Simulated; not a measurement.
## H in CaSi

All numbers below come from DFT PBE, scalar-relativistic, plane waves, PAW.

Settings: cutoff 420 eV, Γ-centred mesh 8×8×10 on the computed 4-atom cell, Gaussian smearing of 0.10 eV; no spin polarisation for the host; each changed cell takes a mesh and smearing chosen by its own gap and starts from the host's moments or customary ones, or runs without spin. Cells and atoms are relaxed to the nearest stationary point that keeps the symmetry of their start (forces under 0.02 to 0.04 eV/Å, stress under 0.1 to 0.2 GPa); energies are at zero smearing, without zero-point or thermal terms.

Relaxed host (gap on the mesh 0 eV):

```yaml
crystal:
  lattice:
    - [2.26984, -5.37114, 0.00000]
    - [2.26984, 5.37114, 0.00000]
    - [0.00000, 0.00000, 3.90122]
  atoms:
    - { symbol: Ca, position: [0.63906, 0.36094, 0.25000] }
    - { symbol: Ca, position: [0.36094, 0.63906, 0.75000] }
    - { symbol: Si, position: [0.93092, 0.06908, 0.25000] }
    - { symbol: Si, position: [0.06908, 0.93092, 0.75000] }
```

Cases: (1) 2 H in a 1×1×1 repeat of the cell, at (0.208 0.792 0.250), (0.792 0.208 0.750) in fractions of that repeat, 2.39 Å from the nearest atom of the relaxed host; (2) 4 H in a 1×1×1 repeat of the cell, at (0.208 0.208 0.500), (0.792 0.792 0.500), (0.792 0.792 0.000), (0.208 0.208 0.000) in fractions of that repeat, 1.55 Å from the nearest atom of the relaxed host; (3) 1 H in a 1×1×2 repeat of the cell, at (0.208 0.792 0.125) in fractions of that repeat, 2.39 Å from the nearest atom of the relaxed host; (4) 1 H in a 1×1×2 repeat of the cell, at (0.208 0.208 0.250) in fractions of that repeat, 1.55 Å from the nearest atom of the relaxed host.

Q: Give the energy per H taken from half an H2 molecule (negative: uptake is favourable), the swelling and the final surroundings.

A:
```csv
case,formula,energy per H (eV),ΔV (%),principal strains (%),nearest host atoms of the first H
1,CaSiH,-0.15,+5.8,+16.5 -0.8 -8.5,4 (Ca) from 2.27 Å
2,CaSiH2,0.63,+18.2,+24.5 +4.1 -8.8,2 (Si) from 1.84 Å
3,Ca4Si4H,-0.25,+0.3,+2.4 -0.2 -1.8,4 (Ca) from 2.28 Å
4,Ca4Si4H,0.90,+1.4,+1.2 +0.2 0.0,2 (Si) from 1.77 Å
```

Each ion keeps what symmetry its start has, so a lower place off a symmetric site can be missed, above all for H.

Relaxed structure of case 3, the lowest per ion:

```
Ca Si H
1.0
     2.22811   -5.50055    0.00000
     2.22811    5.50055    0.00000
     0.00000    0.00000    7.78447
Ca Si H
4 4 1
Direct
  0.64797 0.35203 0.12500
  0.63356 0.36644 0.62500
  0.35279 0.64721 0.36159
  0.35279 0.64721 0.88841
  0.94155 0.05845 0.12500
  0.92181 0.07819 0.62500
  0.06355 0.93645 0.38234
  0.06355 0.93645 0.86766
  0.23077 0.76923 0.12500
```

In CaSiH, CaSiH2 a bond of the host changes by more than 0.6 Å or the volume by a third: the framework has rearranged or swollen or shrunk strongly, and the figure may no longer describe a topotactic step.

Cost: 5 runs of about 7.5 core-minutes in all, on Intel Xeon Platinum 8375C (Ice Lake) (shared hosts).